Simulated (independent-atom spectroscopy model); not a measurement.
## X-ray reflectivity of Au / Al / GaAs / Si

Simulated: specular X-ray reflectivity by Parratt recursion with Névot-Croce roughness and Henke factors; no beam divergence or background; θ is the grazing angle of incidence, not 2θ. Photon energy 6930.3 eV; layers from the top.

| layer | density (g/cm³) | thickness (nm) | roughness of its top (nm) |
| --- | --- | --- | --- |
| Au | 19 | 4.9 | 0.65 |
| Al | 2.48 | 36.2 | 0.41 |
| GaAs | 5.2 | 40.1 | 0.27 |
| Si | 2.33 | substrate | 0.79 |

(θ (°), log₁₀ R): (0.060, -0.01), (0.070, -0.01), (0.080, -0.02), (0.090, -0.02), (0.100, -0.02), (0.110, -0.02), (0.120, -0.02), (0.130, -0.03), (0.140, -0.03), (0.150, -0.03), (0.160, -0.03), (0.170, -0.04), (0.180, -0.04), (0.190, -0.04), (0.200, -0.04), (0.210, -0.05), (0.220, -0.05), (0.230, -0.05), (0.240, -0.06), (0.250, -0.06), (0.260, -0.06), (0.270, -0.07), (0.280, -0.09), (0.290, -0.08), (0.300, -0.07), (0.310, -0.08), (0.320, -0.09), (0.330, -0.12), (0.340, -0.26), (0.350, -0.10), (0.360, -0.10), (0.370, -0.12), (0.380, -0.14), (0.390, -0.14), (0.400, -0.17), (0.410, -0.22), (0.420, -0.21), (0.430, -0.19), (0.440, -0.20), (0.450, -0.21), (0.460, -0.20), (0.470, -0.20), (0.480, -0.22), (0.490, -0.25), (0.500, -0.29), (0.510, -0.30), (0.520, -0.30), (0.530, -0.31), (0.540, -0.34), (0.550, -0.35), (0.560, -0.33), (0.570, -0.32), (0.580, -0.34), (0.590, -0.37), (0.600, -0.41), (0.610, -0.44), (0.620, -0.45), (0.630, -0.47), (0.640, -0.50), (0.650, -0.53)

The reflectivity stays below one half from 0.53° on. Away from its ends the grid shows 3 minima deeper than 0.02 in log₁₀ R, and log₁₀ R is -0.5 at 0.65°.
